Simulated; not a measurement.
Ga3SbN2 and its competing phases

All numbers below come from an electronic-structure code, DFT PBE, scalar-relativistic, plane waves, PAW. All cells share a 420 eV cutoff and Γ-centred k meshes spaced at most about 0.3 Å⁻¹ (about 0.25 or finer for metals, 2π included). No spin polarisation.

The zero of energy is the elements' standard structures at the same level (N₂ as a molecule); no fitted shifts are applied.

All energies are static (0 K, no zero-point motion). These runs have no spin–orbit coupling, which can matter for Sb.

The competitors are the elements and 5 reference phases of this chemical system (from databases or known types: Ga2SbN, Ga3Sb, GaN, GaSb, GaSb3), relaxed at the same level; other known phases may be missing.

The candidate was reached from: Mg3HgAu2 type (P4/mmm).

```yaml
crystal:
  lattice:
    - [2.91690, 0.00000, 0.00000]
    - [0.00000, 2.91690, 0.00000]
    - [0.00000, 0.00000, 10.87922]
  atoms:
    - { symbol: Ga, position: [0.50000, 0.50000, 0.26260] }
    - { symbol: Ga, position: [0.50000, 0.50000, 0.50000] }
    - { symbol: Ga, position: [0.50000, 0.50000, 0.73740] }
    - { symbol: Sb, position: [0.00000, 0.00000, 0.00000] }
    - { symbol: N, position: [0.00000, 0.00000, 0.20949] }
    - { symbol: N, position: [0.00000, 0.00000, 0.79051] }
```

Problem. Where does it stand against these competitors?

Solution. Not stable. Its formation energy is 0.331 eV/atom. The lowest competing mixture at this composition is this:

| phase | space group | source | share of atoms | ΔE_f (eV/atom) |
| --- | --- | --- | --- | --- |
| GaN | P6_3mc (No. 186) | Materials Project | 0.6667 | -0.443 |
| GaSb | F-43m (No. 216) | COD | 0.3333 | -0.166 |

The mixture lies at -0.351 eV/atom, and the candidate lies 0.68 eV/atom above it. The candidate matches no cell in the subsets of the Crystallography Open Database and the Materials Project at hand. The margin is far too high for a likely synthesis. It holds Sb–Sb nets (shortest 2.92 Å).
